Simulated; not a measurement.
An input:

Input:
```yaml
crystal:
  lattice:
    - [5.7109705679, 0.0, 0.0]
    - [-2.8554852839, 4.945845592, 0.0]
    - [0.0, 0.0, 4.5954982512]
  atoms:
    - { symbol: Sr, position: [0.0, 0.0, 0.0] }
    - { symbol: Ag, position: [0.6666666667, 0.3333333333, 0.0] }
    - { symbol: Ag, position: [0.3333333333, 0.6666666667, 0.0] }
    - { symbol: Ag, position: [0.5, 0.0, 0.5] }
    - { symbol: Ag, position: [0.5, 0.5, 0.5] }
    - { symbol: Ag, position: [0.0, 0.5, 0.5] }
kpoints:
  mp_grid: { grid: [8, 8, 9] }
  band_path:
    path:
      - [[0.0, 0.0, 0.0], [0.5, 0.0, 0.0], [0.3333333333, 0.3333333333, 0.0], [0.0, 0.0, 0.0], [0.0, 0.0, 0.5], [0.5, 0.0, 0.5], [0.3333333333, 0.3333333333, 0.5], [0.0, 0.0, 0.5]]  # Γ-M-K-Γ-A-L-H-A
      - [[0.5, 0.0, 0.5], [0.5, 0.0, 0.0]]  # L-M
      - [[0.3333333333, 0.3333333333, 0.5], [0.3333333333, 0.3333333333, 0.0]]  # H-K
    npoints: 12
hamiltonian:
  xc: r2scan
  pseudopotentials: { kind: paw }
scf:
  n_extra_bands: 12
  convergence: { dr2_threshold: 0.0000000001 }
  occupations: { method: gaussian, width: 0.1 }
checkpoint: { write: metal.run }
output:
  forces: true
  stress: true
  eigenvalues: true
  cutoff_correction: 700 eV
  dos:
    e_range: [-15.0, 12.0]
    de: 0.05
    nscf_kmesh: { grid: [13, 13, 14] }
    projected: { site_lists: { cell: [Ag, Sr] } }
```

How many symmetry operations and irreducible k-points will the run report?

24 operations, 50 of 576 k-points.

With a cutoff of 500 eV, how many plane waves at Γ?

3341.

It took about 3 core-minutes (a rough figure) on shared server cores.

Space group P6/mmm. The first step of the workflow began from a Materials Project structure, measured or hypothetical; the Crystallography Open Database files this formula in space group No. 191, but the cells were not matched. Whether it is the stable phase at ambient conditions was not checked. The r²SCAN relaxation kept the symmetry of its start; whether a distortion lowers the energy is not shown. The run is not spin-polarised.

Potentials: the later of the program's two PAW sets.

The program is a plane-wave DFT code.
